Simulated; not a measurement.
With the unnamed program at the r²SCAN level (PAW), LaSi2Ni2 in the tetragonal phase (I4/mmm; La on 2a, Si on 4e, Ni on 4d) relaxes to a = 4.099 Å, c = 9.687 Å. Against the elements it lies at -0.78 eV/atom, with no fitted shifts.

Electronic character: metallic (no gap).

The workflow started from a Materials Project entry (that database holds measured and hypothetical structures alike); the Crystallography Open Database files this formula in space group No. 139, but the cells were not matched. Whether it is the stable phase at ambient conditions was not checked. The cell was relaxed with r²SCAN under the symmetry of its start; whether a distortion lowers the energy is not shown. No spin polarisation was allowed. The references are the lowest solids computed at this level, not always the standard phases. Spin–orbit coupling is left out wherever it is not named.

Potentials: the later of the program's two PAW sets.
